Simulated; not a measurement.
Crystals of one structure type (zinc blende) and one family of elements, relaxed and computed with DFT-r²SCAN with PAW potentials.

```json
[
 {"crystal": "GaP", "V (Å³/atom)": "20.25", "gap (eV)": "1.85"},
 {"crystal": "GaAs", "V (Å³/atom)": "22.73", "gap (eV)": "0.97"},
 {"crystal": "InP", "V (Å³/atom)": "25.77", "gap (eV)": "?"},
 {"crystal": "InAs", "V (Å³/atom)": "28.48", "gap (eV)": "0.08"},
 {"crystal": "GaSb", "V (Å³/atom)": "28.83", "gap (eV)": "0.42"}
]
```

**Question.** Fit a straight line to E_g against V and predict the withheld value.

**Answer.** Least squares on the 4 shown rows: E_g = -0.172 × V + (5.142), with a scatter of 0.22. For InP this gives 0.71. The run itself gave 1.02, further from the line than the scatter: volume alone doesn't fix the gap.

All cells were relaxed under the symmetry of their starts (and spin orders); stability against distortions was not tested throughout. Scalar-relativistic: spin–orbit coupling is off unless named, which matters more the heavier the elements.

Potentials: the earlier of the program's two PAW sets.
